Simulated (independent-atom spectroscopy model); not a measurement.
Simulated: angle-resolved photoelectron peak ratio of a uniform film on a substrate, with effective attenuation lengths from TPP-2M inelastic mean free paths (nominal band gaps) corrected for elastic scattering by the single-scattering albedo, Dirac-Hartree-Slater cross sections, magic-angle geometry in the dipole approximation. Angles are from the surface normal. Film SnO₂ (6.47 g/cm³) on MgO (3.58 g/cm³), photon energy 1486.7 eV, peaks Sn 3d5/2 (film) and Mg 1s (substrate).

Attenuation lengths: 1.52 nm for the film peak in the film, 0.454 nm for the substrate peak in the film and 0.545 nm in the substrate.

**Question.** The model is R = R∞·[1 − exp(−d/(L_f cos θ))]/exp(−d/(L_s cos θ)), with L_f and L_s the lengths of the film and substrate peaks in the film, and R∞ = 1.706 the ratio of the two bulk signals. How thick is the film?

```
emission angle (°)  film/substrate ratio
                 0                  3.70
                10                  3.84
                20                  4.32
                30                  5.36
                40                  7.56
                45                  9.60
                50                  13.0
                55                  19.2
```

**Answer.** d = 0.77 nm. At normal emission 1 − exp(−d/L_f) = 0.398 and exp(−d/L_s) = 0.184, which gives R ≈ 3.70.
